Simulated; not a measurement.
MoPd:
```yaml
crystal:
  lattice:
    - [2.68274, 0.00000, 0.00000]
    - [0.00000, 2.68274, 0.00000]
    - [0.00000, 0.00000, 4.08596]
  atoms:
    - { symbol: Pd, position: [0.00000, 0.00000, 0.00000] }
    - { symbol: Mo, position: [0.50000, 0.50000, 0.50000] }
```

Relaxed with PBEsol. Special points in fractions of this cell's reciprocal vectors: Γ (0.000, 0.000, 0.000); X (0.000, 0.500, 0.000); M (0.500, 0.500, 0.000); Z (0.000, 0.000, 0.500); R (0.000, 0.500, 0.500); A (0.500, 0.500, 0.500).

### Question
List the band energies nearest the Fermi level at these points for DFT-PBEsol with PAW potentials.

### Answer
In eV from the Fermi level; about four levels below and three above (degenerate sets whole), none deeper than 8.9 eV; … stands for higher levels left out; points with the same levels are listed once.

```tsv
k	below	above
Γ	-3.08 -3.08 -2.95 -1.51 -1.08	2.10 2.55 2.55
X	-3.21 -2.83 -2.41 -2.29	0.30 1.84 2.07
M	-5.90 -5.90 -0.36 -0.26	1.43 1.43 2.46
Z	-2.52 -2.52 -1.45 -1.04	1.17 1.17 …
R	-4.15 -3.18 -2.88 -2.30	0.04 0.35 0.96
A	-2.73 -2.73 -2.66 -0.36	1.05 5.17 9.04
```

Space group P4/mmm (L1₀ or tetragonal B2). The start of the workflow was typed in or built on a structure type; neither database checked (COD, Materials Project) lists it. Whether it is the stable phase at ambient conditions was not checked. Symmetry was held in the PBEsol relaxation; of distortions, only those at the zone centre were tested. No spin polarisation was allowed. Scalar-relativistic: spin–orbit coupling is off unless named, which matters more the heavier the elements.

Potentials: the earlier of the program's two PAW sets. The files were generated under PBE; for other functionals the program regenerates the frozen cores, and for LDA and PBEsol the local potential too.
